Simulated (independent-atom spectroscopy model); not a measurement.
# Ho₂Ti₂O₇: electron backscattering and penetration

Material: Ho₂Ti₂O₇, density 7.003 g/cm³ (from a DFT-relaxed cell). Monte Carlo simulation with 6000 electron tracks, free-atom Dirac elastic cross sections and the Joy-Luo stopping power; no straggling, secondaries or channelling.

Beam tilt 0° from the normal.

| beam (keV) | backscatter coefficient | mean exit energy / beam energy | depth holding 99 % of tracks (nm) | median deposition depth (nm) | radius holding 90 % of exits (nm) |
| --- | --- | --- | --- | --- | --- |
| 2 | 0.31 | 0.70 | 40 | 12 | 17 |
| 10 | 0.34 | 0.72 | 440 | 130 | 230 |
| 30 | 0.37 | 0.72 | 2600 | 790 | 1400 |

Run: 1.4 s of CPU time on 1 thread of Intel(R) Xeon(R) Processor @ 2.60GHz (shared host), peak memory 0.87 GiB.
